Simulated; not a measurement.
HfO$_{2}$ in space group P2_1/c (No. 14; Hf on 4e, O on 4e, O on 4e), plane-wave PAW PBEsol. The conduction-band minimum lies at Y2, with 1 equivalent valley. Second derivatives d²E/dk² of the lowest band at one valley (eV·Å²), along Cartesian directions:

```
direction  d²E/dk²
---------  -------
[100]        6.831
[010]        8.036
[001]        3.161
[110]        7.431
[101]        7.047
[011]        5.597
```

Question: Find the principal effective masses, the density-of-states mass and the conductivity mass.

Answer: Off-diagonal terms follow from H_xy = H[110] − (H_xx + H_yy)/2, and m*/mₑ = 7.620 eV·Å² over each eigenvalue: 0.95, 0.98, 3.4. One valley's DOS mass (m₁m₂m₃)^(1/3) = 1.5, conductivity mass 3/(Σ 1/mᵢ) = 1.3 mₑ.

Question: What effective density of states Nc follows at 300 K for parabolic valleys?

Answer: Nc = 2.509e19 × 1 × (1.5)^(3/2) ≈ 4.6e19 cm⁻³.

Symmetry was held in the PBEsol relaxation. The run is not spin-polarised. Spin–orbit coupling is left out wherever it is not named.

Potentials: the earlier of the program's two PAW sets. The files were generated under PBE; for other functionals the program regenerates the frozen cores, and for LDA and PBEsol the local potential too.

Edges and masses are those of Kohn–Sham bands, whose gap is no quasiparticle gap.
